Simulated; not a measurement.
**Question.** Na (hcp (Mg type), P6_3/mmc) is relaxed with r²SCAN+D4 in a plane-wave PAW code. What lattice parameters of the conventional cell result?

**Answer.** a = 3.775 Å, c = 6.102 Å.

The workflow started from a Materials Project entry (that database holds measured and hypothetical structures alike); the Crystallography Open Database files this formula in space group No. 194, but the cells were not matched. It is not the phase usual at ambient conditions (space group No. 229). The cell keeps a stress of up to 0.2 GPa. The cell was relaxed with r²SCAN+D4 under the symmetry of its start; its stability against distortions is not shown here. The pairwise dispersion correction was not fitted to metals. Axis ratios of metals converge slowly with the k-mesh, so a and c are less sure than the volume.

Potentials: the later of the program's two PAW sets.
